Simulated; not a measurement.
## A decomposition energy, worked out: Ba2BiTe6

All numbers below come from DFT PBE, scalar-relativistic, plane waves, PAW. Settings: cutoff 420 eV, Γ-centred meshes spaced at most about 0.3 Å⁻¹, and about 0.25 Å⁻¹ or finer for metals (2π included), Gaussian smearing. No spin polarisation.

Formation energies are uncorrected and refer to the elements' standard structures at the same level.

These are static total energies at zero pressure. No dispersion correction is applied, so the spacing and binding between layers, chains or molecules are poorly described (Bi2Te3 R-3m). These runs have no spin–orbit coupling, which can matter for Bi and Te. In Ba2BiTe6 Fm-3m an odd number of electrons in the primitive cell allows no gap without spin; a larger cell or a magnetic state could open one. The reference form of Te is held partly by dispersion forces, which this level lacks.

A trial structure of Ba2BiTe6 (reached from: Cs2PbCl6 type (Fm-3m); relaxed: space group Fm-3m (No. 225), a = 10.989 Å) has a formation energy of -0.556 eV/atom. At its composition the lowest mixture among the elements and 16 reference phases computed alike (others may be missing) consists of these:

```
        phase   source  ΔE_f (eV/atom)
   Te (solid)  element           0.000
 BaTe (Fm-3m)      COD          -1.820
Bi2Te3 (R-3m)      COD          -0.241
```

Problem. Write the balanced decomposition and find its energy per atom, per formula unit and per mole of formula units.

Solution. Balancing Ba, Bi and Te gives 2 Ba2BiTe6 → 5 Te + 4 BaTe + Bi2Te3. The left side holds 18 atoms, and the products take 5/18 (Te), 8/18 (BaTe) and 5/18 (Bi2Te3) of them. The mixture therefore lies at 5/18 × (0.000) + 8/18 × (-1.820) + 5/18 × (-0.241) = -0.876 eV/atom. The reaction energy is -0.876 − (-0.556) = -0.320 eV/atom. Times 9 atoms that is -2.880 eV per Ba2BiTe6, and times 96.485 it is -278 kJ per mole of Ba2BiTe6. Decomposition is downhill, so the trial structure is unstable against this mixture.
